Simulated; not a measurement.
Input file for the program:

Input:
```yaml
crystal:
  lattice:
    - [2.8814622091, 0.0, 0.0]
    - [0.0, 2.8814622091, 0.0]
    - [0.0, 0.0, 2.8814622091]
  atoms:
    - { symbol: Ga, position: [0.5, 0.5, 0.5] }
    - { symbol: Co, position: [0.0, 0.0, 0.0] }
kpoints:
  mp_grid: { grid: [14, 14, 14] }
  band_path:
    path:
      - [[0.0, 0.0, 0.0], [0.0, 0.5, 0.0], [0.5, 0.5, 0.0], [0.0, 0.0, 0.0], [0.5, 0.5, 0.5], [0.0, 0.5, 0.0]]  # Γ-X-M-Γ-R-X
      - [[0.5, 0.5, 0.5], [0.5, 0.5, 0.0]]  # R-M
    npoints: 18
basis: { xc_grid: 2 }
hamiltonian:
  xc: pbe
  pseudopotentials: { kind: paw }
scf:
  n_extra_bands: 8
  convergence: { dr2_threshold: 0.0000000001 }
  occupations: { method: gaussian, width: 0.1 }
checkpoint: { write: metal.run }
output:
  forces: true
  stress: true
  eigenvalues: true
  cutoff_correction: 700 eV
  dos:
    e_range: [-15.0, 12.0]
    de: 0.05
    nscf_kmesh: { grid: [21, 21, 21] }
    projected: { site_lists: { cell: [Co, Ga] } }
```

Output (shortened):

```
Pseudopotential: Ga, paw, valence charge 13
Pseudopotential: Co, paw, valence charge 17
Functional definition: PBE
Crystal: 2 atoms, lattice volume = 23.924 Å³
Basis set: ecut = 420 eV, 461 PW (Γ), exchange–correlation on 40×40×40 points (8 copies of the dense FFT grid, shifted against one another)
Bands: 23, of which v1, the nominal top of the filled ones, is band 15 counted from 1 (14 counted from 0)
Symmetry: 48 space group operations
Space group: Pm-3m (ITA 221), of the structure as read, at distance tolerance 2.9e-5 Å
k-points: 120 of 2744
SCF iter   1: F=—  HF=-8909.684396 eV  |F-HF|=—  |Δ(HF+E_count)|=         —  Δρ=2.52e-3  dr2=7.67e-4  ethr=1.77e-3  ⟨swp⟩=5.4  Hψ=12087  notcnv=0  defer=94
preconditioner: auto → none
SCF iter   2: F=—  HF=-8909.684486 eV  |F-HF|=—  |Δ(HF+E_count)|=   8.95e-5  Δρ=1.38e-3  dr2=2.39e-4  ethr=2.56e-6  ⟨swp⟩=2.0  Hψ=5442  notcnv=0  defer=100
SCF iter   3: F=—  HF=-8909.684504 eV  |F-HF|=—  |Δ(HF+E_count)|=   1.88e-5  Δρ=1.72e-4  dr2=3.69e-6  ethr=7.97e-7  ⟨swp⟩=1.3  Hψ=2634  notcnv=0  defer=100
SCF iter   4: F=—  HF=-8909.684451 eV  |F-HF|=—  |Δ(HF+E_count)|=   5.36e-5  Δρ=7.18e-5  dr2=3.90e-7  ethr=1.23e-8  ⟨swp⟩=2.0  Hψ=3581  notcnv=0  defer=100
SCF iter   5: F=—  HF=-8909.684457 eV  |F-HF|=—  |Δ(HF+E_count)|=   6.42e-6  Δρ=2.17e-5  dr2=3.04e-8  ethr=1.30e-9  ⟨swp⟩=2.3  Hψ=3917  notcnv=0  defer=100
SCF iter   6: F=—  HF=-8909.684457 eV  |F-HF|=—  |Δ(HF+E_count)|=   2.72e-8  Δρ=3.96e-6  dr2=1.15e-9  ethr=1.01e-10  ⟨swp⟩=2.7  Hψ=3386  notcnv=0  defer=100
SCF iter   7: F=-8909.684457 eV  HF=-8909.684457 eV  |F-HF|=3.64e-12  |Δ(HF+E_count)|=   1.56e-9  Δρ=8.17e-7  dr2=4.10e-11  ethr=1.00e-12  ⟨swp⟩=8.5  Hψ=13542  notcnv=0
SCF 1 converged in 7 iterations: F = -8909.684457 eV  dr2 = 4.10e-11
NSCF: frozen V_eff on 110 k-points
NSCF: frozen V_eff on 286 k-points
SCF converged after 7 iterations
Free energy (F): -8909.684457 eV
Harris-Foulkes:  -8909.684457 eV  (|F-HF|=3.64e-12)
Internal energy: -8909.677480 eV  (E = F + TS)
E sigma→0 (E₀):  -8909.680968 eV
Entropy (-TS):   -0.006978 eV (-3.489 meV/atom)
Estimated correction to a cutoff of 700 eV: -0.006000 eV
Fermi energy:    16.867589 eV
--- Per-component energies (eV) ---
  E_band       = -218.250913
  E_kinetic    = 573.286119
  E_local      = -4491.273089  (includes V_loc(G=0)·N_el)
  E_nonlocal   = 884.683618
  E_hartree    = 1993.650793
  E_xc         = -228.883362
  E_vxc        = -264.414519  (∫ρ·V_xc dr)
  E_paw        = -3508.496663  (= ΣΔE_a)
  E_vpaw       = -907.834312  (= ΣTr[D̂ρ^β])
  E_aug_tail   = -0.000023  (compensation charges beyond the density's cutoff)
  E_ewald      = -4132.644872
  E_smearing   = -0.006978  (= −TS)
  E_closure    =  0.000000  (closes the sum)
  Σ components = -8909.684457   (vs F -8909.684457, Δ=0.00e0)
  [band-id]    e_kinetic+e_local+e_nonlocal+2·e_hartree+e_vxc+e_vpaw+e_augmentation_tail = -218.250620   (vs E_band -218.250913, Δ=2.93e-4)
--- Forces (eV/Å), atoms counted from 1 ---
  atom   1  Ga     0.00000000     0.00000000     0.00000000
  atom   2  Co     0.00000000     0.00000000     0.00000000
  max |Σ_I F_I| component: 0.0 eV/Å
--- Stress (GPa, compression-positive) ---
        0.015929       0.000000       0.000000
        0.000000       0.015929       0.000000
        0.000000       0.000000       0.015929
  P = ⅓ Tr σ = 0.0159 GPa (0.159 kbar)
--- Band table (eV; the first three rows and the last of 120) ---
  k-point 0: bands = ["-77.8203", "-41.1289", "-41.1289", "-41.1289", "1.6856", "1.6856", "2.0303", "2.0303", "2.0303", "4.7591", "14.2998", "14.2998", "16.1159", "16.1159", "16.1159", "21.9987", "21.9987", "21.9987", "27.7963", "27.7963", "29.2501", "39.5635", "39.5635"]
  k-point 1: bands = ["-77.8202", "-41.1308", "-41.1288", "-41.1288", "1.6883", "1.6991", "2.0254", "2.0254", "2.0314", "4.8554", "14.2824", "14.3106", "16.0502", "16.0502", "16.1162", "21.2550", "22.1699", "22.1699", "27.8131", "28.2659", "29.7695", "38.6732", "39.0169"]
  k-point 2: bands = ["-77.8199", "-41.1361", "-41.1284", "-41.1284", "1.6958", "1.7362", "2.0117", "2.0117", "2.0346", "5.1445", "14.1900", "14.3412", "15.8786", "15.8786", "16.1171", "19.7864", "22.6580", "22.6580", "27.8637", "28.6543", "31.6238", "37.1428", "37.3418"]
  k-point 119: bands = ["-77.8125", "-41.1592", "-41.1592", "-41.1592", "1.7710", "1.7710", "1.7710", "2.1934", "2.1934", "12.7548", "12.7548", "12.7548", "16.6472", "16.6472", "17.4624", "20.6398", "20.6398", "20.6398", "21.6130", "21.6130", "21.6130", "25.3842", "51.8348"]
```

Cost: about 7 core-seconds (a rough figure) on shared cores.

The cell was relaxed with PBE under the symmetry of its start. The run is not spin-polarised. Spin–orbit coupling is left out wherever it is not named.

Potentials: the later of the program's two PAW sets.

The program is a plane-wave DFT code.
